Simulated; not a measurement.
ZrS$_{3}$ (P2_1/m), relaxed with PBE (plane waves, PAW): a = 5.194 Å, b = 3.650 Å, c = 9.903 Å, α = γ = 90.00°, β = 95.31°.

* **gap (eV)**: 1.14
* **ΔH_f (eV/atom)**: -1.24

**Question.** The same phase is relaxed and computed with r²SCAN in the same code. What are the cell and these values now?

**Answer.** a = 5.185 Å, b = 3.650 Å, c = 9.247 Å, α = γ = 90.00°, β = 97.43°.

- gap (eV): 1.49
- ΔH_f (eV/atom): -1.42

Standing as an ambient phase not checked: ZrS3, P2_1/m (Zr on 2e, S on 2e, S on 2e, S on 2e). Weakly bound layers, chains or molecules computed without a dispersion correction, so cells and soft constants are ill determined: ZrS3, P2_1/m (Zr on 2e, S on 2e, S on 2e, S on 2e) with PBE; ZrS3, P2_1/m (Zr on 2e, S on 2e, S on 2e, S on 2e) with r²SCAN. All cells were relaxed under the symmetry of their starts (and spin orders); stability against distortions was not tested throughout. Rows with no word on spin ran without spin polarisation. Spin–orbit coupling is left out wherever it is not named.

Potentials: the earlier of the program's two PAW sets. The files were generated under PBE; for other functionals the program regenerates the frozen cores, and for LDA and PBEsol the local potential too.

The program is a plane-wave DFT code.

Formation energies count from the lowest solids of the elements computed at the same level, not from gases.
